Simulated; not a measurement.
Question: Hg (simple rhombohedral, R-3m) is relaxed with DFT-PBEsol with PAW potentials. What lattice parameters of the conventional cell result?

Answer: a = 3.543 Å, c = 6.587 Å.

The cell was relaxed with PBEsol under the symmetry of its start. The substance is a gas or liquid at ambient conditions; this is its low-temperature solid. Axis ratios of metals converge slowly with the k-mesh, so a and c are less sure than the volume. Spin–orbit coupling is left out wherever it is not named.

Potentials: the earlier of the program's two PAW sets. The files were generated under PBE; for other functionals the program regenerates the frozen cores, and for LDA and PBEsol the local potential too.
